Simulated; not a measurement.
TiZnO₃ in space group R-3 (No. 148; Ti on 6c, Zn on 6c, O on 18f) at seven volumes, DFT-PBEsol with PAW potentials, shape and atoms relaxed at each. One row is withheld.

| V (Å³/atom) | P (GPa) | gap on the k-mesh (eV) |
|---|---|---|
| 9.300 | 21.68 | 3.15 |
| 9.606 | 13.25 | 3.13 |
| 9.913 | ? | ? |
| 10.219 | 0.00 | 3.09 |
| 10.526 | -5.14 | 3.07 |
| 10.833 | -9.38 | 3.06 |
| 11.139 | -12.82 | 3.05 |

Task: Fit the shown pressures and predict the withheld one.

Result: P = (3/2)B₀(x^(7/2) − x^(5/2))[1 + (3/4)(B′ − 4)(x − 1)] with x = (V₀/V)^(2/3). Least squares on the six rows gives V₀ = 10.218 Å³/atom, B₀ = 184 GPa, B′ = 4.83. At V = 9.913, x = 1.0204 and P = 6.00 GPa. The run itself gave 6.08 GPa.

Task: Do the same for the gap.

Result: A parabola in y = ln(V/V₀) gives E_g = 3.09 + (-0.6)y + (1)y² eV; at y = -0.0303 that is 3.11 eV. The run gave 3.11 eV.

The workflow started from a Materials Project entry (that database holds measured and hypothetical structures alike); the Crystallography Open Database copy checked does not list it. Whether it is the stable phase at ambient conditions was not checked. The PBEsol relaxation kept the symmetry of its start; whether a distortion lowers the energy is not shown. The run is not spin-polarised.

Potentials: the later of the program's two PAW sets.
